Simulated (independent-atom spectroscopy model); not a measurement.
# X-ray reflectivity of NbN / La₂O₃ / Ag / GaAs / Si

Simulated: specular X-ray reflectivity by Parratt recursion with Névot-Croce roughness and Henke factors; no beam divergence or background; θ is the grazing angle of incidence, not 2θ. Photon energy 6930.3 eV; layers from the top.

```csv
layer,density (g/cm³),thickness (nm),roughness of its top (nm)
NbN,7.39,26.4,0.7
La₂O₃,6.26,5.7,0.39
Ag,9.92,40.9,0.74
GaAs,5.29,8.54,0.14
Si,2.33,substrate,0.93
```

(θ (°), log₁₀ R): (0.060, -0.01), (0.070, -0.01), (0.080, -0.01), (0.090, -0.01), (0.100, -0.01), (0.110, -0.02), (0.120, -0.02), (0.130, -0.02), (0.140, -0.02), (0.150, -0.02), (0.160, -0.02), (0.170, -0.03), (0.180, -0.03), (0.190, -0.03), (0.200, -0.03), (0.210, -0.03), (0.220, -0.04), (0.230, -0.04), (0.240, -0.04), (0.250, -0.04), (0.260, -0.05), (0.270, -0.05), (0.280, -0.05), (0.290, -0.05), (0.300, -0.06), (0.310, -0.06), (0.320, -0.07), (0.330, -0.07), (0.340, -0.08), (0.350, -0.08), (0.360, -0.09), (0.370, -0.10), (0.380, -0.11), (0.390, -0.12), (0.400, -0.14), (0.410, -0.17), (0.420, -0.21), (0.430, -0.28), (0.440, -0.38), (0.450, -0.47)

The reflectivity stays below one half from 0.44° on. Away from its ends the grid shows no minima deeper than 0.02 in log₁₀ R, and log₁₀ R is -0.5 at 0.45°.
